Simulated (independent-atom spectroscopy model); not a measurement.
Simulated microprobe data: single-scattering Monte Carlo (8000 tracks, Dirac elastic cross sections, Joy-Luo stopping), k-ratios against notional pure-element standards, absorption on the way out, no fluorescence or Coster-Kronig feeding. H to Be give no line.

Problem. At 20 keV and take-off angle 52.5° a compound of density 10.423 g/cm³ gives the k-ratios Dy Lα 0.707, Pt Mα 0.176. It holds only these elements. What is its simplest formula?

Solution. The composition follows by iterating the matrix correction: Dy₃Pt, with mass fractions Dy 71.4 %, Pt 28.6 %. The matrix corrections, mass fraction over k-ratio, are Dy 1.01, Pt 1.62; the escaping fractions of the generated X-rays are Dy 0.93, Pt 0.45.

Run: 0.85 s of CPU time on 1 thread of Intel(R) Xeon(R) Processor @ 2.60GHz (shared host), peak memory 0.87 GiB. The time includes the standards where they had not yet been cached.
